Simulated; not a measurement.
Values for one crystal, relaxed and computed with DFT-PBEsol with PAW potentials; other levels are named.

```yaml
volume_per_atom: 12.92 Å³
electronic_character: metallic (no gap)
zone_centre_stability: unstable, softest mode 72i cm⁻¹
Young's modulus: 289 GPa
mechanical_stability: stable (all eigenvalues of C positive)
Gap with spin–orbit coupling: none (metallic)
Bulk modulus (Birch–Murnaghan fit): 245 GPa
```

**Question.** Which of these materials gives this?
A. LaFeO3, cubic perovskite
B. AlBW, Cmcm (Al on 4c, B on 4c, W on 4c)
C. AlBRu3, cubic perovskite
D. BiB, P6_222 (B on 3c, Bi on 3d)

**Answer.** C, AlBRu3, cubic perovskite

Space group Pm-3m (cubic perovskite). The start of the workflow was typed in or built on a structure type; neither database checked (COD, Materials Project) lists it. Whether it is the stable phase at ambient conditions was not checked. Symmetry was held in the PBEsol relaxation. The run is not spin-polarised. The volume moved by -16 % from the start of the relaxation. As this level gives no gap, phonon frequencies hold no LO–TO term and depend on the k-mesh and smearing (Fermi–Dirac, 0.1 eV here). Spin–orbit coupling is left out wherever it is not named.

Potentials: the later of the program's two PAW sets.
